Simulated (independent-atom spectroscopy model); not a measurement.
Simulated without chemical shifts from Dirac-Slater cross sections, dipole angular factors and TPP-2M paths; analyser transmission is flat. The TPP-2M gap parameter is set to 0, which shortens the paths if the solid is an insulator. Listed are full shells bound by more than 14 eV, with kinetic energy above 150 eV and area above 1 % of the strongest (a doublet is listed only if both partners pass the cuts on binding and kinetic energy, and then whole if its stronger partner passes 1 %); Auger lines and the 2s levels of N, O and F are left out, and shallow levels are bands in real solids. Conditions: photon energy 1486.7 eV, 90° between source and analyser; density 7.276 g/cm³.

Task: Every element of the compound shows at least one peak. Which elements are present, and in what ratio?

```tsv
binding energy (eV)	relative intensity
21.3	5.5
24.1	4.3
30.3	2.1
37.4	2.0
52.0	2.3
54.6	26.0
55.5	17.9
129.0	59.3
160.7	59.9
166.5	30.9
182.4	50.6
191.2	34.8
229.6	29.7
247.4	23.1
265.6	10.7
339.7	27.8
347.2	9.2
388.7	11.7
480.5	9.9
1083.4	100.0
1110.9	65.0
```

In this model the signal per atom, relative to the largest, is 1.00 for the peak at 1083.4, 0.506 for the peak at 182.4, 0.200 for the peak at 160.7.

Result: YbSmSe₃. Assignments: 21.3 Sm 5p, 24.1 Yb 5p3/2, 30.3 Yb 5p1/2, 37.4 Sm 5s, 52.0 Yb 5s, 54.6 Se 3d5/2, 55.5 Se 3d3/2, 129.0 Sm 4d, 160.7 Se 3p3/2, 166.5 Se 3p1/2, 182.4 Yb 4d5/2, 191.2 Yb 4d3/2, 229.6 Se 3s, 247.4 Sm 4p3/2, 265.6 Sm 4p1/2, 339.7 Yb 4p3/2, 347.2 Sm 4s, 388.7 Yb 4p1/2, 480.5 Yb 4s, 1083.4 Sm 3d5/2, 1110.9 Sm 3d3/2. Intensity over signal per atom gives Sm 100.0/1.00 ≈ 100, Yb 50.6/0.506 ≈ 100, Se 59.9/0.200 ≈ 300, in the ratio 1 : 1 : 3.
